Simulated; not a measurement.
ZnF2 (rutile, P4_2/mnm) at seven volumes, PBE (plane waves, PAW), shape and atoms relaxed at each. One row is withheld.

```csv
V (Å³/atom),P (GPa),gap on the k-mesh (eV)
11.099,11.43,3.60
11.465,6.90,3.56
11.831,3.12,3.54
12.197,0.00,3.53
12.563,-2.49,3.49
12.929,?,?
13.295,-5.58,3.47
```

Problem. Fit the shown pressures and predict the withheld one.

Solution. P = (3/2)B₀(x^(7/2) − x^(5/2))[1 + (3/4)(B′ − 4)(x − 1)] with x = (V₀/V)^(2/3). Least squares on the six rows gives V₀ = 12.202 Å³/atom, B₀ = 88.5 GPa, B′ = 6.78. At V = 12.929, x = 0.9622 and P = -4.20 GPa. The run itself gave -4.36 GPa.

Problem. Do the same for the gap.

Solution. A parabola in y = ln(V/V₀) gives E_g = 3.52 + (-0.7)y + (1)y² eV; at y = 0.0579 that is 3.48 eV. The run gave 3.47 eV.

The cell was relaxed with PBE under the symmetry of its start.

Potentials: the later of the program's two PAW sets.
